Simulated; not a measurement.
**CaMg14CdO16: ¹⁷O NMR of the central transition**

Cell: a Materials Project structure (computed, not necessarily an observed phase), taken as it stands.

```cif
data_CaMg14CdO16
_symmetry_space_group_name_H-M 'P4/mmm'
_symmetry_Int_Tables_number 123
_cell_length_a 8.6754
_cell_length_b 8.6754
_cell_length_c 4.3696
_cell_angle_alpha 90.000
_cell_angle_beta 90.000
_cell_angle_gamma 90.000
loop_
_atom_site_label
_atom_site_type_symbol
_atom_site_symmetry_multiplicity
_atom_site_Wyckoff_symbol
_atom_site_fract_x
_atom_site_fract_y
_atom_site_fract_z
Ca Ca 1 a 0.0000 0.0000 0.0000
Mg2 Mg 2 f 0.0000 0.5000 0.0000
Mg4 Mg 4 m 0.0000 0.2554 0.5000
Mg6 Mg 4 o 0.5000 0.2454 0.5000
Mg12 Mg 4 j 0.2508 0.2508 0.0000
Cd Cd 1 c 0.5000 0.5000 0.0000
O17 O 4 l 0.2613 0.0000 0.0000
O18 O 4 n 0.2369 0.5000 0.0000
O21 O 4 k 0.2504 0.2504 0.5000
O25 O 1 b 0.0000 0.0000 0.5000
O26 O 2 e 0.0000 0.5000 0.5000
O28 O 1 d 0.5000 0.5000 0.5000
```

One atom of each set is listed.

Method: Kohn–Sham DFT, r2SCAN, plane waves and PAW, scalar-relativistic, 500 eV cutoff, Γ-centred 3×3×5 k-points, Fermi–Dirac smearing 0.02 eV.

¹⁷O has I = 5/2 and Q = -25.58 mb (Pyykkö 2018); at 18.8 T its Larmor frequency is ν₀ = 108.6 MHz. Only the quadrupole interaction is simulated: positions count from each site's isotropic chemical shift, and J coupling is left out, as are shift anisotropy and dipolar coupling, which fast spinning averages.

**Question.** What does the ¹⁷O spectrum (fast magic-angle spinning) show for each site?

**Answer.** 

```csv
site,first shell,C_Q (MHz),η,P_Q (MHz),δ_QIS (ppm),breadth (kHz)
O17,"5 Mg at 2.07–2.19 Å, 1 Ca at 2.27 Å",1.79,0.05,1.79,-1.64,0.386
O18,"5 Mg at 2.06–2.19 Å, 1 Cd at 2.28 Å",0.177,0.81,0.195,-0.0194,0.00478
O21,6 Mg at 2.17–2.18 Å,0.084,0.06,0.084,-0.00361,0.00086
O25,"2 Ca at 2.18 Å, 4 Mg at 2.22 Å",3.57,0.00,3.57,-6.51,1.51
O26,6 Mg at 2.12–2.18 Å,0.460,0.05,0.460,-0.108,0.0255
O28,"2 Cd at 2.18 Å, 4 Mg at 2.21 Å",-1.61,0.00,1.61,-1.32,0.307
```

δ_QIS = −(ν_Q²/30ν₀²)[I(I+1) − 3/4](1 + η²/3) × 10⁶ ppm with ν_Q = 3|C_Q|/[2I(2I−1)]; it falls as 1/B₀² in ppm, and the breadth as 1/B₀ in kHz.

An axis of threefold or higher order runs through O25 and O28, so V_zz lies along it and η is zero. At O17 V_zz points along its shortest bond, to Mg (within 1°).

At this cell the r2SCAN pressure is -5 GPa, so with r2SCAN the cell would shrink if it were relaxed. The entry's cell may itself be off. Without spin–orbit coupling (the program notes it for Cd) the gradients can shift by some per cent, and by up to a factor of two, as the program warns.

Cost: a run of the calculation behind this (32 atoms in its input) took 55 s on one thread of Intel Xeon Platinum 8488C (Sapphire Rapids). The command was `dft run input.yaml --threads 1 --pin off --max-ram 2560MiB --backend cpu --events-out ev --progress --plain --runs-dir out`. The host was shared, so the time is rough. The program was a development build.
